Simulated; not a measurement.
## Is this Mg₅CdS₆ stable against decomposition?

The calculation used an electronic-structure code, DFT PBE, scalar-relativistic, plane waves, PAW. Settings: cutoff 420 eV, Γ-centred meshes spaced at most about 0.3 Å⁻¹ (2π included), Gaussian smearing. No spin polarisation.

Formation energies are uncorrected and refer to the elements' standard structures at the same level.

Temperature and zero-point effects are left out. The reference form of S is held partly by dispersion forces, which this level lacks.

The competitors are the elements and 16 reference phases of this chemical system (from databases or known types, among them Cd2S, CdS, CdS2, Mg15Cd, Mg2Cd, Mg3Cd, Mg5Cd, Mg7Cd), relaxed at the same level; other known phases may be missing.

The candidate was reached from: Mg and Cd ordered on rock salt sites.

```cif
data_structure
_symmetry_space_group_name_H-M 'P4/mmm'
_symmetry_Int_Tables_number 123
_cell_length_a 3.7351
_cell_length_b 3.7351
_cell_length_c 15.8645
_cell_angle_alpha 90.000
_cell_angle_beta 90.000
_cell_angle_gamma 90.000
_cell_volume 221.32
loop_
_atom_site_label
_atom_site_type_symbol
_atom_site_symmetry_multiplicity
_atom_site_Wyckoff_symbol
_atom_site_fract_x
_atom_site_fract_y
_atom_site_fract_z
_atom_site_occupancy
Mg1 Mg 2 g 0.00000 0.00000 0.66346 1
Mg2 Mg 1 d 0.50000 0.50000 0.50000 1
Mg3 Mg 2 h 0.50000 0.50000 0.17101 1
Cd1 Cd 1 a 0.00000 0.00000 0.00000 1
S1 S 1 b 0.00000 0.00000 0.50000 1
S2 S 2 h 0.50000 0.50000 0.33590 1
S3 S 2 g 0.00000 0.00000 0.17279 1
S4 S 1 c 0.50000 0.50000 0.00000 1
```

The lowest competing mixture at this composition:

| phase | space group | source | share of atoms | ΔE_f (eV/atom) |
| --- | --- | --- | --- | --- |
| CdS | P6_3mc (No. 186) | COD | 0.1667 | -0.660 |
| MgS | Fm-3m (No. 225) | textbook type | 0.8333 | -1.444 |

Q: What are the hull's energy here, the candidate's formation energy and its margin?

A: The hull lies at -1.313 eV/atom, the weighted sum of the last column. The candidate has -1.278 eV/atom, which is 35 meV/atom above it. The candidate matches no cell in the subsets of the Crystallography Open Database and the Materials Project at hand. Such a margin is small enough for a metastable phase. Checks: no imaginary mode on a 2×2×1 q mesh.
